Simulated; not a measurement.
TeMo:
```xyz
2
Lattice="0.0000 2.7443 2.7443 2.7443 0.0000 2.7443 2.7443 2.7443 0.0000" Properties=species:S:1:pos:R:3 pbc="T T T"
Mo     0.0000     0.0000     0.0000
Te     2.7443     2.7443     2.7443
```

Relaxed with PBEsol. Special points in fractions of this cell's reciprocal vectors: Γ (0.000, 0.000, 0.000); X (0.500, 0.000, 0.500); U (0.625, 0.250, 0.625); K (0.375, 0.375, 0.750); L (0.500, 0.500, 0.500); W (0.500, 0.250, 0.750).

Problem. List the band energies nearest the Fermi level at these points for PBEsol in a plane-wave PAW code.

Solution. In eV from the Fermi level; about four levels below and three above (degenerate sets whole), none deeper than 8.9 eV; … stands for higher levels left out; points with the same levels are listed once.

```tsv
k	below	above
Γ	-1.41 -1.41 -1.09 -1.09 -1.09	4.18 6.53 …
X	-3.20 -3.10 -3.10 -0.68	0.39 0.39 0.98
U	-5.61 -5.57 -4.13 -1.50	0.05 0.58 0.92
L	-4.78 -4.78 -0.22 -0.22	0.35 2.66 5.01 5.01
W	-5.29 -5.29 -5.12 -0.31 -0.31	0.22 0.39 1.09
```

Space group Fm-3m (rock salt). The start of the workflow was typed in or built on a structure type; neither database checked (COD, Materials Project) lists it. Whether it is the stable phase at ambient conditions was not checked. Symmetry was held in the PBEsol relaxation. At this level the phase is mechanically unstable. The run is not spin-polarised. Its formation energy is positive at this level, so the cell may be metastable or incomplete. Scalar-relativistic: spin–orbit coupling is off unless named, which matters more the heavier the elements.

Potentials: the earlier of the program's two PAW sets. The files were generated under PBE; for other functionals the program regenerates the frozen cores, and for LDA and PBEsol the local potential too.
